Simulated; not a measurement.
CaS (rock salt), relaxed with PBEsol (plane waves, PAW): a = 5.6331 Å, b = 5.6331 Å, c = 5.6331 Å, α = 90.00°, β = 90.00°, γ = 90.00°.

- gap (eV): 2.16
- ΔH_f (eV/atom): -2.22
- B₀ by P(V) fit (GPa): 61.6
- K_Hill (GPa): 61.6
- G_Hill (GPa): 42.0
- ε∞: 5.21
- electron conductivity mass (mₑ): 0.40
- Θ_D (K): 463

Question: The same phase is relaxed and computed with r²SCAN in the same code. What are the cell and these values now?

Answer: a = b = c = 5.6958 Å, α = β = γ = 90.00°.

- gap (eV) = 2.80
- ΔH_f (eV/atom) = -2.46
- B₀ by P(V) fit (GPa) = 61.4
- K_Hill (GPa) = 61.4
- G_Hill (GPa) = 43.2
- ε∞ = 4.59
- electron conductivity mass (mₑ) = 0.42
- Θ_D (K) = 472

All cells were relaxed under the symmetry of their starts (and spin orders); stability against distortions was not tested throughout.

Potentials: the later of the program's two PAW sets.

The program is a plane-wave DFT code.

Formation energies count from the lowest solids of the elements computed at the same level, not from gases.
